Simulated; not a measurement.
Te₂W:
Space group P6₃/mmc (No. 194); a = 3.4756 Å, b = 3.4756 Å, c = 13.8336 Å, α = 90.00°, β = 90.00°, γ = 120.00°

```json
[
 {"atom": "Te", "site": "4f", "symmetry": "3m.", "x": "0.6667", "y": "0.3333", "z": "0.1196"},
 {"atom": "W", "site": "2c", "symmetry": "-6m2", "x": "0.3333", "y": "0.6667", "z": "0.2500"}
]
```

Relaxed with LDA.

**Question.** Decompose the optical modes at the zone centre into irreducible representations, and say which are infrared and Raman allowed.

**Answer.** Point group 6/mmm: Γ_opt = A1g + A2u + 2B1g + B2u + E1g + E1u + 2E2g + E2u. Infrared: A2u, E1u. Raman: A1g, E1g, E2g.

**Question.** Assign frequencies (DFPT, plane-wave PAW LDA; without the LO–TO term).

**Answer.** E2g 26, B1g 34, E2u 123, E1g 125, B2u 180, A1g 183, E2g 199, E1u 199, A2u 244, B1g 248 cm⁻¹.

Subscripts of B labels follow the axes of the standard setting.

Space group P6_3/mmc. The first step of the workflow began from a Materials Project structure, measured or hypothetical; the Crystallography Open Database copy checked does not list it. COD files the formula under space group No. 31. Its standing as an ambient phase is unchecked. Symmetry was held in the LDA relaxation; its stability against distortions is not shown here. No spin polarisation was allowed. A crystal of weakly bound layers computed without a dispersion correction: the cell and the soft elastic constants depend strongly on that. Scalar-relativistic: spin–orbit coupling is off unless named, which matters more the heavier the elements.

Potentials: the earlier of the program's two PAW sets. The files were generated under PBE; for other functionals the program regenerates the frozen cores, and for LDA and PBEsol the local potential too.
